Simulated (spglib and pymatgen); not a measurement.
**EuSe in Fm-3m**

Space group Fm-3m (No. 225); a = 6.1287 Å, b = 6.1287 Å, c = 6.1287 Å, α = 90.00°, β = 90.00°, γ = 90.00°

| atom | site | symmetry | x | y | z |
|---|---|---|---|---|---|
| Eu | 4a | m-3m | 0.0000 | 0.0000 | 0.0000 |
| Se | 4b | m-3m | 0.5000 | 0.5000 | 0.5000 |

**Question.** Decompose the zone-centre vibrations into irreducible representations and say which are IR or Raman active.

**Answer.** Point group m-3m, 2 atoms in the primitive cell, 6 modes. Γ = 2T1u. Acoustic: T1u. IR active: T1u. Raman active: none. Silent: none. (Labels as in phonopy's character tables, standard setting.)

**Question.** Which tensor components does the point group allow?

**Answer.** 
```
Property                                                                               Result
------------------------  -------------------------------------------------------------------
Point group                                                                              m-3m
Centre of inversion                                                                       yes
Chiral (Sohncke) group                                                                     no
Spontaneous polarisation                                                            forbidden
Dielectric tensor                                       1 independent; non-zero ε11, ε22, ε33
Piezoelectric tensor                                                                 all zero
Elastic tensor            3 independent; non-zero C11, C12, C13, C22, C23, C33, C44, C55, C66
```

(Cartesian frame: a along x, b in the xy plane; Voigt indices.)

Structure: Materials Project mp-21009, relaxed with DFT. (spglib and pymatgen; tolerance 0.01 Å.)
